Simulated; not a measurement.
A run. Input:

Input:
```yaml
crystal:
  lattice:
    - [2.7737864261, 0.0, 0.0]
    - [-1.386893213, 2.4021695096, 0.0]
    - [0.0, 0.0, 26.0]
  periodic: [true, true, false]
  atoms:
    - { symbol: Ga, position: [0.0, 0.0, 0.5] }
kpoints:
  mp_grid: { grid: [30, 30, 1] }
hamiltonian:
  xc: r2scan
  dispersion: d4
  pseudopotentials: { kind: paw }
scf:
  occupations: { method: gaussian, width: 0.1 }
relax:
  f_tol: 0.005
  max_steps: 150
output:
  eigenvalues: true
  stress: true
  write_potential: true
  volumetric_format: []
```

Output (shortened):

```
WARN output.stress: scf.convergence.dr2_threshold = 1e-7 eV (the SCF's general default) is looser than the 1e-10 eV advised for a printed stress (1e-10 eV for …
Pseudopotential: Ga, paw, valence charge 13
Functional definition: r2SCAN
Crystal: 1 atoms, lattice volume = 173.241 Å³
Basis set: ecut = 500 eV, 4331 PW (Γ), exchange–correlation on 96×96×768 points (64 copies of the dense FFT grid, shifted against one another)
Bands: 11, of which v1, the nominal top of the filled ones, is band 7 counted from 1 (6 counted from 0)
Symmetry: 24 space group operations
Space group: P6/mmm (ITA 191), of the structure as read, at distance tolerance 5.6e-5 Å
k-points: 91 of 900
SCF iter   1: F=—  HF=-3789.715814 eV  |F-HF|=—  |Δ(HF+E_count)|=         —  Δρ=3.49e-3  dr2=9.85e-3  dr2_τ=3.34e-4  ethr=1.77e-3  ⟨swp⟩=7.3  Hψ=7124  notcnv=0
preconditioner: auto → LDOS
SCF iter   2: F=—  HF=-3789.735692 eV  |F-HF|=—  |Δ(HF+E_count)|=   1.99e-2  Δρ=3.00e-3  dr2=9.57e-3  dr2_τ=7.23e-5  ethr=7.58e-5  ⟨swp⟩=3.8  Hψ=3595  notcnv=0  defer=32
SCF iter   3: F=—  HF=-3789.724722 eV  |F-HF|=—  |Δ(HF+E_count)|=   1.10e-2  Δρ=5.06e-4  dr2=2.51e-4  dr2_τ=1.64e-6  ethr=7.36e-5  ⟨swp⟩=2.4  Hψ=2021  notcnv=0  defer=32
SCF iter   4: F=—  HF=-3789.724727 eV  |F-HF|=—  |Δ(HF+E_count)|=   4.77e-6  Δρ=4.82e-5  dr2=4.55e-6  dr2_τ=2.24e-8  ethr=1.93e-6  ⟨swp⟩=3.0  Hψ=2367  notcnv=0  defer=32
SCF iter   5: F=—  HF=-3789.724741 eV  |F-HF|=—  |Δ(HF+E_count)|=   1.35e-5  Δρ=6.84e-6  dr2=8.09e-8  dr2_τ=4.85e-10  ethr=3.50e-8  ⟨swp⟩=3.0  Hψ=1716  notcnv=0  defer=32
SCF iter   6: F=-3789.724741 eV  HF=-3789.724741 eV  |F-HF|=3.66e-9  |Δ(HF+E_count)|=   1.20e-7  Δρ=1.32e-6  dr2=3.63e-9  dr2_τ=4.81e-11  ethr=6.22e-10  ⟨swp⟩=15.8  Hψ=11234  notcnv=0
SCF 1 converged in 6 iterations: F = -3789.724741 eV  dr2 = 3.63e-9
relax step   1: F+E_penalty+E_count = -3789.72474063 eV  Δ(F+E_penalty+E_count) = +0.000e0 eV  max|allowed force component| = 0.000e0 eV/Å  Δτ_max = 0.0000 Å  (6 SCF iters, accepted)
Crystal: 1 atoms, lattice volume = 173.241 Å³
iter 1 solved again at ethr=2.79e-11 eV; its pass at ethr=3.10e-3 eV (dr2=3.62e-9 eV) is discarded
SCF iter   1: F=—  HF=-3789.724741 eV  |F-HF|=—  |Δ(HF+E_count)|=         —  Δρ=1.32e-6  dr2=3.64e-9  dr2_τ=4.81e-11  ethr=2.79e-11  ⟨swp⟩=1.7  Hψ=6011  notcnv=0
preconditioner: auto → LDOS
SCF iter   2: F=-3789.724741 eV  HF=-3789.724741 eV  |F-HF|=1.32e-8  |Δ(HF+E_count)|=   5.72e-9  Δρ=2.34e-6  dr2=4.80e-9  dr2_τ=4.09e-11  ethr=2.79e-11  ⟨swp⟩=12.9  Hψ=8343  notcnv=0
SCF 2 converged in 2 iterations: F = -3789.724741 eV  dr2 = 4.80e-9
WARN: The output density's exchange-correlation potential varies sharply where the density is thin …
SCF converged after 2 iterations
Free energy (F): -3789.724741 eV
Harris-Foulkes:  -3789.724741 eV  (|F-HF|=1.32e-8)
Internal energy: -3789.722351 eV  (E = F + TS)
E sigma→0 (E₀):  -3789.723546 eV
Entropy (-TS):   -0.002389 eV (-2.389 meV/atom)
Fermi energy:    -4.382709 eV
--- Per-component energies (eV) ---
  E_band       = -223.806877
  E_kinetic    = 113.130917
  E_local      = -15461.076887  (includes V_loc(G=0)·N_el)
  E_nonlocal   = 423.744447
  E_hartree    = 7586.784589
  E_xc         = -61.549463
  E_vxc        = -58.762684  (∫ρ·V_xc dr)
  E_paw        = -1999.807367  (= ΣΔE_a)
  E_vpaw       = -417.899817  (= ΣTr[D̂ρ^β])
  E_aug_tail   = -0.000042  (compensation charges beyond the density's cutoff)
  E_vtau       = 3.492497  (kinetic-family band-sum trace: ∫τ·v_τ [+ j·A + Jᵃ·Aᵃ] dr)
  E_ewald      = 5609.754421
  E_disp       = -0.049896  (pairwise vdW)
  E_core_change = -0.653070  (= ΣΔE_core)
  E_smearing   = -0.002389  (= −TS)
  E_closure    =  0.000000  (closes the sum)
  Σ components = -3789.724741   (vs F -3789.724741, Δ=0.00e0)
  [band-id]    e_kinetic+e_local+e_nonlocal+2·e_hartree+e_vxc+e_vpaw+e_augmentation_tail+e_vtau = -223.802391   (vs E_band -223.806877, Δ=4.49e-3)
--- Forces (eV/Å), atoms counted from 1 ---
  atom   1  Ga     0.00000000     0.00000000     0.00000000
  max |Σ_I F_I| component: 0.0 eV/Å
--- 2D stress c σ (N/m, compression-positive) ---
       -1.656873       0.000000       0.000000
        0.000000      -1.656873       0.000000
        0.000000       0.000000       0.000000
  P = ½ c Tr σ = -1.6569 N/m
--- Band table (eV; the first three rows and the last of 91) ---
  k-point 0: bands = ["-20.0196", "-19.8396", "-19.8396", "-19.6610", "-19.6610", "-14.2010", "-6.2526", "-0.8870 (-0.8873°)", "-0.0184 (-0.0604°)", "0.4743", "0.8607"]
  k-point 1: bands = ["-20.0161", "-19.8410", "-19.8360", "-19.6638", "-19.6616", "-14.1716", "-6.2198", "-0.8579 (-0.8582°)", "0.0107 (-0.0313°)", "0.5032", "0.8898"]
  k-point 2: bands = ["-20.0061", "-19.8446", "-19.8251", "-19.6719", "-19.6631", "-14.0832", "-6.1212", "-0.7708 (-0.7711°)", "0.0982 (0.0560°)", "0.5900", "0.9772"]
  k-point 90: bands = ["-19.8194", "-19.8194", "-19.7396", "-19.7396", "-19.7099", "-5.2639", "-4.5185", "-4.5185", "1.0814", "4.6884", "4.6884"]
  ° read free of the cell's end (the report's vacuum.weakly_bound_levels)
--- Relaxed structure (1 steps of the walk, 1 accepted, 0 SCFs on fresh bases) ---
  F+E_penalty+E_count = -3789.72474063 eV   max|allowed force component| = 0.000e0 eV/Å
  cell:  # Å, volume = 173.2407 Å³
    - [2.7737864260566716, -2.886755155429177e-11, 0.0]
    - [-1.3868932130033358, 2.4021695096519577, 0.0]
    - [0.0, 0.0, 26.0]
  atoms:
    - { symbol: Ga, position: [0.0, 0.0, 0.49999999999999994] }
```

Cost: about 50 core-seconds (a rough figure) on shared cores.

This run is a variant of the relaxed cell: strain +4 % along x, +4 % along y, atoms relaxed.

The layer was typed in or built on a layer type; whether it exists free-standing was not checked. It is flat by the symmetry kept. The strained cell keeps its size and symmetry.

Potentials: the later of the program's two PAW sets.

The program is a plane-wave DFT code.
